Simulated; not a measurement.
Input:

Input:
```yaml
crystal:
  lattice:
    - [3.9487780962, 0.0, 0.0]
    - [0.0, 3.9487780962, 0.0]
    - [0.0, 0.0, 6.9597931486]
  atoms:
    - { symbol: In, position: [0.5, 0.5, 0.0] }
    - { symbol: P, position: [0.0, 0.0, 0.5] }
    - { symbol: Pd, position: [0.0, 0.5, 0.2988187405] }
    - { symbol: Pd, position: [0.0, 0.5, 0.7011812595] }
    - { symbol: Pd, position: [0.5, 0.0, 0.2988187405] }
    - { symbol: Pd, position: [0.5, 0.0, 0.7011812595] }
    - { symbol: Pd, position: [0.0, 0.0, 0.0] }
kpoints:
  mp_grid: { grid: [10, 10, 6] }
  band_path:
    path:
      - [[0.0, 0.0, 0.0], [0.0, 0.5, 0.0], [0.5, 0.5, 0.0], [0.0, 0.0, 0.0], [0.0, 0.0, 0.5], [0.0, 0.5, 0.5], [0.5, 0.5, 0.5], [0.0, 0.0, 0.5]]  # Γ-X-M-Γ-Z-R-A-Z
      - [[0.0, 0.5, 0.0], [0.0, 0.5, 0.5]]  # X-R
      - [[0.5, 0.5, 0.0], [0.5, 0.5, 0.5]]  # M-A
    npoints: 12
hamiltonian:
  xc: r2scan
  pseudopotentials: { kind: paw }
scf:
  n_extra_bands: 14
  convergence: { dr2_threshold: 0.0000000001 }
  occupations: { method: gaussian, width: 0.05 }
checkpoint: { write: metal.run }
output:
  forces: true
  stress: true
  eigenvalues: true
  cutoff_correction: 700 eV
  dos:
    e_range: [-15.0, 12.0]
    de: 0.05
    nscf_kmesh: { grid: [16, 16, 9] }
    projected: { site_lists: { cell: [In, P, Pd] } }
```

Output (shortened):

```
Pseudopotential: In, paw, valence charge 13
Pseudopotential: P, paw, valence charge 5
Pseudopotential: Pd, paw, valence charge 18
Functional definition: r2SCAN
Crystal: 7 atoms, lattice volume = 108.523 Å³
Basis set: ecut = 500 eV, 2737 PW (Γ), exchange–correlation on 120×120×216 points (64 copies of the dense FFT grid, shifted against one another)
Bands: 68, of which v1, the nominal top of the filled ones, is band 54 counted from 1 (53 counted from 0)
Symmetry: 16 space group operations
Space group: P4/mmm (ITA 123), of the structure as read, at distance tolerance 4.8e-5 Å
k-points: 84 of 600
SCF iter   1: F=—  HF=-41303.907752 eV  |F-HF|=—  |Δ(HF+E_count)|=         —  Δρ=1.38e-2  dr2=1.43e-1  dr2_τ=5.31e-2  ethr=1.77e-3  ⟨swp⟩=6.1  Hψ=23061  notcnv=0  defer=143
preconditioner: auto → Kerker (q_TF=auto, 2.726 Å⁻¹)
SCF iter   2: F=—  HF=-41303.961690 eV  |F-HF|=—  |Δ(HF+E_count)|=   5.39e-2  Δρ=6.84e-3  dr2=1.89e-2  dr2_τ=2.92e-3  ethr=1.33e-4  ⟨swp⟩=2.0  Hψ=8997  notcnv=0  defer=634
SCF iter   3: F=—  HF=-41303.961073 eV  |F-HF|=—  |Δ(HF+E_count)|=   6.17e-4  Δρ=2.59e-3  dr2=6.21e-3  dr2_τ=4.08e-4  ethr=1.75e-5  ⟨swp⟩=2.5  Hψ=9220  notcnv=0  defer=634
SCF iter   4: F=—  HF=-41303.960449 eV  |F-HF|=—  |Δ(HF+E_count)|=   6.23e-4  Δρ=6.37e-4  dr2=7.70e-4  dr2_τ=2.52e-5  ethr=5.75e-6  ⟨swp⟩=2.3  Hψ=7112  notcnv=0  defer=634
SCF iter   5: F=—  HF=-41303.960476 eV  |F-HF|=—  |Δ(HF+E_count)|=   2.62e-5  Δρ=3.61e-4  dr2=2.21e-4  dr2_τ=1.28e-5  ethr=7.13e-7  ⟨swp⟩=2.0  Hψ=7466  notcnv=0  defer=634
SCF iter   6: F=—  HF=-41303.960480 eV  |F-HF|=—  |Δ(HF+E_count)|=   4.32e-6  Δρ=1.92e-4  dr2=5.13e-5  dr2_τ=4.71e-6  ethr=2.05e-7  ⟨swp⟩=2.0  Hψ=7261  notcnv=0  defer=634
SCF iter   7: F=—  HF=-41303.960473 eV  |F-HF|=—  |Δ(HF+E_count)|=   7.21e-6  Δρ=6.23e-5  dr2=9.70e-6  dr2_τ=2.93e-7  ethr=4.75e-8  ⟨swp⟩=2.0  Hψ=7380  notcnv=0  defer=634
SCF iter   8: F=—  HF=-41303.960474 eV  |F-HF|=—  |Δ(HF+E_count)|=   1.51e-6  Δρ=2.07e-5  dr2=1.75e-6  dr2_τ=1.93e-8  ethr=8.98e-9  ⟨swp⟩=2.0  Hψ=7334  notcnv=0  defer=634
SCF iter  12: F=-41303.960474 eV  HF=-41303.960474 eV  |F-HF|=7.28e-12  |Δ(HF+E_count)|=  2.55e-10  Δρ=2.18e-7  dr2=4.94e-11  dr2_τ=5.73e-12  ethr=1.00e-12  ⟨swp⟩=11.8  Hψ=29448  notcnv=0
SCF 1 converged in 12 iterations: F = -41303.960474 eV  dr2 = 4.94e-11
NSCF: frozen V_eff on 111 k-points
NSCF: frozen V_eff on 225 k-points
SCF converged after 12 iterations
Free energy (F): -41303.960474 eV
Harris-Foulkes:  -41303.960474 eV  (|F-HF|=7.28e-12)
Internal energy: -41303.959435 eV  (E = F + TS)
E sigma→0 (E₀):  -41303.959955 eV
Entropy (-TS):   -0.001039 eV (-0.148 meV/atom)
Estimated correction to a cutoff of 700 eV: -0.028405 eV
Fermi energy:    17.711787 eV
--- Per-component energies (eV) ---
  E_band       = -886.555702
  E_kinetic    = 2898.548326
  E_local      = -11028.526065  (includes V_loc(G=0)·N_el)
  E_nonlocal   = 1487.830718
  E_hartree    = 4531.518063
  E_xc         = -1064.703127
  E_vxc        = -1341.481680  (∫ρ·V_xc dr)
  E_paw        = -23622.961450  (= ΣΔE_a)
  E_vpaw       = -2062.910815  (= ΣTr[D̂ρ^β])
  E_aug_tail   = 0.000545  (compensation charges beyond the density's cutoff)
  E_vtau       = 96.946571  (kinetic-family band-sum trace: ∫τ·v_τ [+ j·A + Jᵃ·Aᵃ] dr)
  E_ewald      = -14504.280716
  E_core_change = -1.385729  (= ΣΔE_core)
  E_smearing   = -0.001039  (= −TS)
  E_closure    =  0.000000  (closes the sum)
  Σ components = -41303.960474   (vs F -41303.960474, Δ=0.00e0)
  [band-id]    e_kinetic+e_local+e_nonlocal+2·e_hartree+e_vxc+e_vpaw+e_augmentation_tail+e_vtau = -886.556275   (vs E_band -886.555702, Δ=-5.72e-4)
--- Forces (eV/Å), atoms counted from 1 ---
  atom   1  In     0.00000000     0.00000000     0.00000000
  atom   2  P      0.00000000     0.00000000     0.00000000
  atom   3  Pd     0.00000000     0.00000000    -0.00015896
  atom   4  Pd     0.00000000     0.00000000     0.00015896
  atom   5  Pd     0.00000000     0.00000000    -0.00015896
  atom   6  Pd     0.00000000     0.00000000     0.00015896
  atom   7  Pd     0.00000000     0.00000000     0.00000000
  max |Σ_I F_I| component: 8.67e-18 eV/Å
--- Stress (GPa, compression-positive) ---
       -0.000471       0.000000       0.000000
        0.000000      -0.000471       0.000000
        0.000000       0.000000      -0.000151
  P = ⅓ Tr σ = -0.0004 GPa (-0.004 kbar)
--- Band table (eV; the first three rows and the last of 84) ---
  k-point 0: bands = ["-69.3937", "-69.3854", "-69.3608", "-69.3529", "-68.9358", "-34.4428", "-34.4428", "-34.4275", "-34.4275", "-34.3701", "-34.3266", "-34.2771", "-34.2296", "-34.1427", "-34.1427", "-34.1343", "-34.1343", "-33.8868", "-33.8868", …
  k-point 1: bands = ["-69.3936", "-69.3855", "-69.3608", "-69.3529", "-68.9358", "-34.4421", "-34.4421", "-34.4282", "-34.4282", "-34.3722", "-34.3265", "-34.2747", "-34.2297", "-34.1427", "-34.1427", "-34.1344", "-34.1344", "-33.8868", "-33.8868", …
  k-point 2: bands = ["-69.3935", "-69.3856", "-69.3608", "-69.3529", "-68.9358", "-34.4403", "-34.4403", "-34.4300", "-34.4300", "-34.3760", "-34.3262", "-34.2699", "-34.2300", "-34.1427", "-34.1427", "-34.1344", "-34.1344", "-33.8867", "-33.8867", …
  k-point 83: bands = ["-69.3770", "-69.3770", "-69.3691", "-69.3691", "-68.9360", "-34.5335", "-34.5110", "-34.3472", "-34.3472", "-34.2982", "-34.2886", "-34.2838", "-34.2739", "-34.2575", "-34.2575", "-34.0677", "-34.0602", "-33.8840", "-33.8840", …
```

Cost: very roughly 3 core-minutes on shared cores.

The first step of the workflow began from a Materials Project structure, measured or hypothetical; the Crystallography Open Database copy checked does not list it. Whether it is the stable phase at ambient conditions was not checked. The cell was relaxed with r²SCAN under the symmetry of its start; its stability against distortions is not shown here. The run is not spin-polarised. Scalar-relativistic: spin–orbit coupling is off unless named, which matters more the heavier the elements.

Potentials: the later of the program's two PAW sets.

The program is a plane-wave DFT code.
